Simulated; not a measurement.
SnS2:
```cif
data_S2Sn
_chemical_formula_sum 'Sn1 S2'
_space_group_name_H-M_alt 'P-3m1'
_space_group_IT_number 164
_space_group_name_Hall '-P 3 2"'
_cell_length_a 3.66271
_cell_length_b 3.66271
_cell_length_c 6.00770
_cell_angle_alpha 90.000
_cell_angle_beta 90.000
_cell_angle_gamma 120.000
loop_
_atom_site_label
_atom_site_type_symbol
_atom_site_symmetry_multiplicity
_atom_site_Wyckoff_symbol
_atom_site_fract_x
_atom_site_fract_y
_atom_site_fract_z
_atom_site_occupancy
Sn1 Sn 1 a 0.00000 0.00000 0.00000 1
S1 S 2 d 0.33333 0.66667 0.24334 1
```

This is the r²SCAN+D4-relaxed structure.

Task: All from r²SCAN+D4 in a plane-wave PAW code, unless another level is named. Estimate the hole effective mass.

Result: 0.56, 3.1, 6.2 mₑ (principal values).

Task: And the weight of the conduction-edge state by species (Voronoi cells)?

Result: S 66 %, Sn 34 %.

Task: Give the weight of the valence-edge state by species (Voronoi cells).

Result: S 93 %, Sn 7 %.

Symmetry was held in the r²SCAN+D4 relaxation; of distortions, only those at the zone centre were tested. Spin–orbit coupling is left out wherever it is not named.

Potentials: the later of the program's two PAW sets.

Edges and masses are those of Kohn–Sham bands, whose gap is no quasiparticle gap.
